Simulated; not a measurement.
Input deck for the program, then the block of the output on the nuclei.

The cell is a structure deposited in the COD, atoms as given.

```yaml
crystal:
  lattice:
    - [6.441, 0.0, 0.0]
    - [0.0, 6.441, 0.0]
    - [0.0, 0.0, 6.441]
  atoms:
    - { symbol: Sb, position: [0.38, 0.38, 0.38] }
    - { symbol: Sb, position: [0.12, 0.62, 0.88] }
    - { symbol: Sb, position: [0.88, 0.12, 0.62] }
    - { symbol: Sb, position: [0.62, 0.88, 0.12] }
    - { symbol: Sb, position: [0.62, 0.62, 0.62] }
    - { symbol: Sb, position: [0.88, 0.38, 0.12] }
    - { symbol: Sb, position: [0.12, 0.88, 0.38] }
    - { symbol: Sb, position: [0.38, 0.12, 0.88] }
    - { symbol: Pt, position: [0.0, 0.0, 0.0] }
    - { symbol: Pt, position: [0.5, 0.0, 0.5] }
    - { symbol: Pt, position: [0.5, 0.5, 0.0] }
    - { symbol: Pt, position: [0.0, 0.5, 0.5] }
kpoints:
  mp_grid: { grid: [5, 5, 5] }
scf:
  occupations: { method: fermi_dirac, width: 0.05 }
hamiltonian:
  xc: pbe
  pseudopotentials: { kind: paw }
output:
  forces: true
  stress: true
  populations: true
  efg: { quadrupole_moments_barn: { Sb: -0.543 }, contact_densities: true }
```

```sh
dft run input.yaml --threads 1 --pin off --max-ram 3072MiB --backend cpu --events-out ev --progress --plain --runs-dir out
```

Of the output, the block on the nuclei alone is shown; the set-up, the SCF iterations, energies, forces and stress are cut. One atom of each set with nearly equal values is shown.

```
--- PAW observables at the nuclei: V_zz in 10²¹ V/m², potentials from the cell's mean, atoms counted from 1 ---
  atom   1  Sb V_zz =    +3.644123   η = 0.0000   by run symmetry: allowed   C_q = -47.8462 MHz
            electrostatic potential = -8415.615566 V   contact ρ = 1350074.685846 e/Å³
  atom   9  Pt V_zz =    -6.783455   η = 0.0000   by run symmetry: allowed
            electrostatic potential = -16118.029219 V   contact ρ = 12084570.976348 e/Å³
```

Hardware: 1 thread of Intel Xeon Platinum 8259CL CPU @ 2.50GHz (Skylake/Cascade Lake) (x86_64; 16 cores open to the job, memory cap 3.0 GiB, no GPU), a shared host with a load of 0.4 a core. Wall time 25 s, CPU time 25 s, peak memory 0.76 GiB.

At this cell the PBE pressure is 7 GPa, so with PBE the cell would grow if it were relaxed. The largest force is 1.2 eV/Å, so the atoms aren't at the calculated equilibrium and relaxing them would move these values. Spin–orbit coupling is left out, which by the program's warning shifts gradients at and beside heavy atoms such as Pt by some per cent, and by up to a factor of two. With a gap of 0.19 eV under a smearing of 0.05 eV the band edges are partly filled, so small gradients can hang on the smearing and the k-mesh. With these PAW files V_zz is typically within 2 to 3 % of all-electron values, but misses above 10 % occur on Sb.
